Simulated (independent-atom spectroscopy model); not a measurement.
Simulated: angle-resolved photoelectron peak ratio of a uniform film on a substrate, with effective attenuation lengths from TPP-2M inelastic mean free paths (nominal band gaps) corrected for elastic scattering by the single-scattering albedo, Dirac-Hartree-Slater cross sections, magic-angle geometry in the dipole approximation. Angles are from the surface normal. Film Ti (4.45 g/cm³) on InP (4.81 g/cm³), photon energy 1486.7 eV, peaks Ti 2p3/2 (film) and In 3d5/2 (substrate).

Attenuation lengths: 1.84 nm for the film peak in the film, 1.85 nm for the substrate peak in the film and 1.98 nm in the substrate.

Problem. The model is R = R∞·[1 − exp(−d/(L_f cos θ))]/exp(−d/(L_s cos θ)), with L_f and L_s the lengths of the film and substrate peaks in the film, and R∞ = 1.017 the ratio of the two bulk signals. How thick is the film?

```
emission angle (°)  film/substrate ratio
                 0                 0.932
                10                 0.952
                20                  1.02
                30                  1.14
                40                  1.36
                45                  1.53
                50                  1.78
                55                  2.14
```

Solution. d = 1.2 nm. At normal emission 1 − exp(−d/L_f) = 0.480 and exp(−d/L_s) = 0.523, which gives R ≈ 0.932.
